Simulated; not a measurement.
SiOs:
```yaml
crystal:
  lattice:
    - [4.75781, 0.00000, 0.00000]
    - [0.00000, 4.75781, 0.00000]
    - [0.00000, 0.00000, 4.75781]
  atoms:
    - { symbol: Si, position: [0.16446, 0.33554, 0.66446] }
    - { symbol: Si, position: [0.33554, 0.66446, 0.16446] }
    - { symbol: Si, position: [0.66446, 0.16446, 0.33554] }
    - { symbol: Si, position: [0.83554, 0.83554, 0.83554] }
    - { symbol: Os, position: [0.87641, 0.62359, 0.37641] }
    - { symbol: Os, position: [0.62359, 0.37641, 0.87641] }
    - { symbol: Os, position: [0.37641, 0.87641, 0.62359] }
    - { symbol: Os, position: [0.12359, 0.12359, 0.12359] }
```

Tensor components refer to the Cartesian frame of this cell.

Task: Give the proper piezoelectric stress tensor with relaxed ions from r²SCAN (plane waves, PAW).

Result: In C/m², rows x, y, z, Voigt columns; mesh uncertainty up to 0.02.
```
0.00  0.00  0.00  1.30  0.00  0.00
0.00  0.00  0.00  0.00  1.30  0.00
0.00  0.00  0.00  0.00  0.00  1.30
```

The elastic tensor of the same run (GPa):

```json
[
 {"": "1", "1": "267", "2": "202", "3": "202", "4": "0.0", "5": "0.0", "6": "0.0"},
 {"": "2", "1": "202", "2": "267", "3": "202", "4": "0.0", "5": "0.0", "6": "0.0"},
 {"": "3", "1": "202", "2": "202", "3": "267", "4": "0.0", "5": "0.0", "6": "0.0"},
 {"": "4", "1": "0.0", "2": "0.0", "3": "0.0", "4": "166", "5": "0.0", "6": "0.0"},
 {"": "5", "1": "0.0", "2": "0.0", "3": "0.0", "4": "0.0", "5": "166", "6": "0.0"},
 {"": "6", "1": "0.0", "2": "0.0", "3": "0.0", "4": "0.0", "5": "0.0", "6": "166"}
]
```

Task: Convert to strain constants d = e·S.

Result: In pC/N:
```
0.0  0.0  0.0  7.9  0.0  0.0
0.0  0.0  0.0  0.0  7.9  0.0
0.0  0.0  0.0  0.0  0.0  7.9
```

Space group P2_13. The workflow started from a Materials Project entry (that database holds measured and hypothetical structures alike); the Crystallography Open Database files this formula in space group No. 198, but the cells were not matched. Whether it is the stable phase at ambient conditions was not checked. The cell was relaxed with r²SCAN under the symmetry of its start; its stability against distortions is not shown here. The run is not spin-polarised. Signs of piezoelectric constants follow the polarity of the cell as given. Spin–orbit coupling is left out wherever it is not named.

Potentials: the later of the program's two PAW sets.
